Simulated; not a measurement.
MoN in space group P-6m2 (No. 187; Mo on 1a, N on 1f) at seven volumes, PBE in a plane-wave PAW code, shape and atoms relaxed at each. One row is withheld.

| V (Å³/atom) | P (GPa) |
|---|---|
| 9.262 | 40.11 |
| 9.567 | 24.49 |
| 9.873 | 11.24 |
| 10.178 | 0.00 |
| 10.483 | ? |
| 10.789 | -17.63 |
| 11.094 | -24.46 |

Question: Fit the shown pressures and predict the withheld one.

Answer: P = (3/2)B₀(x^(7/2) − x^(5/2))[1 + (3/4)(B′ − 4)(x − 1)] with x = (V₀/V)^(2/3). Least squares on the six rows gives V₀ = 10.178 Å³/atom, B₀ = 344 GPa, B′ = 4.47. At V = 10.483, x = 0.9805 and P = -9.51 GPa. The run itself gave -9.54 GPa.

The cell is a constructed one: a structure type filled with these elements; the Crystallography Open Database copy checked does not list it. COD files the formula under space group No. 186, so this cell is another polymorph or a model. Its standing as an ambient phase is unchecked. The cell was relaxed with PBE under the symmetry of its start; its stability against distortions is not shown here. No spin polarisation was allowed. The volume moved by 18 % from the start of the relaxation.

Potentials: the later of the program's two PAW sets.
